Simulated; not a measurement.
Input and command of a plane-wave DFT calculation:

```yaml
crystal:
  lattice:
    - [-2.350581, 2.350581, 5.664045]
    - [2.350581, -2.350581, 5.664045]
    - [2.350581, 2.350581, -5.664045]
  atoms:
    - { symbol: Sn, position: [0.0, 0.0, 0.0] }
    - { symbol: Bi, position: [0.5, 0.5, 0.0] }
    - { symbol: Bi, position: [0.25, 0.75, 0.5] }
    - { symbol: Bi, position: [0.75, 0.25, 0.5] }
basis:
  ecutwfc: 700
kpoints:
  mp_grid: { grid: [12, 12, 12] }
hamiltonian:
  xc: r2scan
scf:
  occupations: { method: gaussian, width: 0.1 }
output:
  forces: true
  stress: true
  eigenvalues: true
```

```bash
dft run input.yaml --threads 1 --pin off --max-ram 2560MiB --backend cpu --events-out ev --progress --plain --runs-dir out
```

Processor: Oxide Virtual Turin-like Processor (Zen 5), 1 thread, on a host shared with other jobs.

Task: How long does it run, and how much memory does it take?

Result: About 2.1 min on 1 thread of Oxide Virtual Turin-like Processor (Zen 5), on a shared host, peak memory 2 GiB. It solves 36 bands at 163 k points (the mesh reduced by symmetry) with about 5257 plane waves, in 7 SCF iterations.
